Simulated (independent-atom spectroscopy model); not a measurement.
## X-ray reflectivity of AlAs / InP

Model calculation of the specular X-ray reflectivity by Parratt recursion with Névot-Croce roughness and Henke factors; no beam divergence or background; θ is the grazing angle of incidence, not 2θ. Photon energy 10000 eV; layers from the top.

```csv
layer,density (g/cm³),thickness (nm),roughness of its top (nm)
AlAs,3.23,2.79,0.39
InP,4.81,substrate,0.5
```

(θ (°), log₁₀ R): (0.100, -0.02), (0.150, -0.03), (0.200, -0.06), (0.250, -0.53), (0.300, -1.31), (0.350, -1.81), (0.400, -2.22), (0.450, -2.60), (0.500, -2.96), (0.550, -3.31), (0.600, -3.65), (0.650, -3.92), (0.700, -4.09), (0.750, -4.14), (0.800, -4.13), (0.850, -4.11), (0.900, -4.10), (0.950, -4.11), (1.000, -4.13), (1.050, -4.17), (1.100, -4.22), (1.150, -4.28), (1.200, -4.36), (1.250, -4.44), (1.300, -4.53), (1.350, -4.63), (1.400, -4.74), (1.450, -4.86), (1.500, -4.99), (1.550, -5.13), (1.600, -5.28), (1.650, -5.44), (1.700, -5.60), (1.750, -5.76), (1.800, -5.92), (1.850, -6.06), (1.900, -6.18), (1.950, -6.27), (2.000, -6.32), (2.050, -6.36), (2.100, -6.38), (2.150, -6.41), (2.200, -6.43), (2.250, -6.47), (2.300, -6.51), (2.350, -6.56), (2.400, -6.62), (2.450, -6.68), (2.500, -6.76), (2.550, -6.84), (2.600, -6.94), (2.650, -7.04), (2.700, -7.14), (2.750, -7.25), (2.800, -7.37), (2.850, -7.49), (2.900, -7.61), (2.950, -7.73), (3.000, -7.84), (3.050, -7.96)

The reflectivity stays below one half from 0.25° on. Away from its ends the grid shows 1 minimum deeper than 0.02 in log₁₀ R, and log₁₀ R is -8.0 at 3.05°.
